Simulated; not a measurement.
BeAlNO in space group P3m1 (No. 156; Al on 1b, Be on 1c, O on 1b, N on 1c) at seven volumes, PBE (plane waves, PAW), shape and atoms relaxed at each. One row is withheld.

```json
[
 {"V (Å³/atom)": "8.319", "P (GPa)": "20.96", "gap on the k-mesh (eV)": "4.97"},
 {"V (Å³/atom)": "8.593", "P (GPa)": "12.94", "gap on the k-mesh (eV)": "4.77"},
 {"V (Å³/atom)": "8.867", "P (GPa)": "6.01", "gap on the k-mesh (eV)": "4.57"},
 {"V (Å³/atom)": "9.141", "P (GPa)": "0.01", "gap on the k-mesh (eV)": "4.37"},
 {"V (Å³/atom)": "9.416", "P (GPa)": "?", "gap on the k-mesh (eV)": "?"},
 {"V (Å³/atom)": "9.690", "P (GPa)": "-9.70", "gap on the k-mesh (eV)": "4.01"},
 {"V (Å³/atom)": "9.964", "P (GPa)": "-13.60", "gap on the k-mesh (eV)": "3.84"}
]
```

Fit the shown pressures and predict the withheld one.

Third-order Birch–Murnaghan: P = (3/2)B₀(x^(7/2) − x^(5/2))[1 + (3/4)(B′ − 4)(x − 1)] with x = (V₀/V)^(2/3). Least squares on the six rows gives V₀ = 9.142 Å³/atom, B₀ = 185.9 GPa, B′ = 3.79. At V = 9.416, x = 0.9805 and P = -5.19 GPa. The run itself gave -5.19 GPa.

Do the same for the gap.

A parabola in y = ln(V/V₀) gives E_g = 4.37 + (-6.3)y + (1)y² eV; at y = 0.0295 that is 4.19 eV. The run gave 4.19 eV.

The start of the workflow was typed in or built on a structure type; neither database checked (COD, Materials Project) lists it. Its standing as an ambient phase is unchecked. The cell was relaxed with PBE under the symmetry of its start; its stability against distortions is not shown here.

Potentials: the earlier of the program's two PAW sets.
